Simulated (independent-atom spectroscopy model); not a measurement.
X-ray reflectivity of Ru / Ti / Pt / VO₂ / MgO

Calculated: specular X-ray reflectivity by Parratt recursion with Névot-Croce roughness and Henke factors; no beam divergence or background; θ is the grazing angle of incidence, not 2θ. Photon energy 8047.8 eV; layers from the top.

| layer | density (g/cm³) | thickness (nm) | roughness of its top (nm) |
| --- | --- | --- | --- |
| Ru | 11.49 | 3.58 | 0.58 |
| Ti | 3.89 | 32 | 0.86 |
| Pt | 18.65 | 16.1 | 0.11 |
| VO₂ | 4.29 | 13.6 | 0.67 |
| MgO | 3.58 | substrate | 0.88 |

(θ (°), log₁₀ R): (0.070, -0.01), (0.090, -0.02), (0.110, -0.02), (0.130, -0.02), (0.150, -0.03), (0.170, -0.03), (0.190, -0.04), (0.210, -0.05), (0.230, -0.06), (0.250, -0.07), (0.270, -0.10), (0.290, -0.23), (0.310, -0.20), (0.330, -0.21), (0.350, -0.67), (0.370, -0.39), (0.390, -0.21), (0.410, -0.30), (0.430, -0.99), (0.450, -0.62), (0.470, -0.27), (0.490, -0.29), (0.510, -0.59), (0.530, -1.61), (0.550, -0.56), (0.570, -0.48), (0.590, -0.73), (0.610, -1.19), (0.630, -2.04), (0.650, -1.49), (0.670, -0.89), (0.690, -0.85), (0.710, -1.19), (0.730, -2.25), (0.750, -1.98), (0.770, -1.69), (0.790, -1.54), (0.810, -1.37), (0.830, -1.44), (0.850, -1.96), (0.870, -3.11), (0.890, -1.80), (0.910, -1.57), (0.930, -1.73), (0.950, -2.23), (0.970, -3.04), (0.990, -3.22), (1.010, -2.84), (1.030, -2.26), (1.050, -2.02), (1.070, -2.11), (1.090, -2.57), (1.110, -2.88), (1.130, -2.42), (1.150, -2.29), (1.170, -2.48), (1.190, -2.98), (1.210, -3.96), (1.230, -4.09), (1.250, -3.24)

The reflectivity stays below one half from 0.51° on. Away from its ends the grid shows 10 minima deeper than 0.02 in log₁₀ R, and log₁₀ R is -3.2 at 1.25°. Above the critical angle this step would barely resolve the fastest fringes.
